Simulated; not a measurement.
Data:

InAg2:
```xyz
6
Lattice="0.0000 3.8760 3.8760 3.8760 0.0000 3.8760 3.8760 3.8760 0.0000" Properties=species:S:1:pos:R:3 pbc="T T T"
Ag     4.8450     4.8450     4.8450
Ag     4.8450     2.9070     2.9070
Ag     2.9070     4.8450     2.9070
Ag     2.9070     2.9070     4.8450
In     1.9380     1.9380     1.9380
In     0.0000     0.0000     0.0000
```

This is the PBEsol-relaxed structure.

Q: All from DFT-PBEsol with PAW potentials, unless another level is named. Give the highest zone-centre frequency.

A: 30.9 meV.

Q: Predict the bulk modulus (Birch–Murnaghan fit).

A: 83.3 GPa.

Space group Fd-3m (cubic Laves (MgCu2 type)). The cell is a constructed one: a structure type filled with these elements; neither database checked (COD, Materials Project) lists it. Its standing as an ambient phase is unchecked. The PBEsol relaxation kept the symmetry of its start. At this level the phase is dynamically unstable (imaginary phonons). No spin polarisation was allowed.

Potentials: the earlier of the program's two PAW sets. The files were generated under PBE; for other functionals the program regenerates the frozen cores, and for LDA and PBEsol the local potential too.
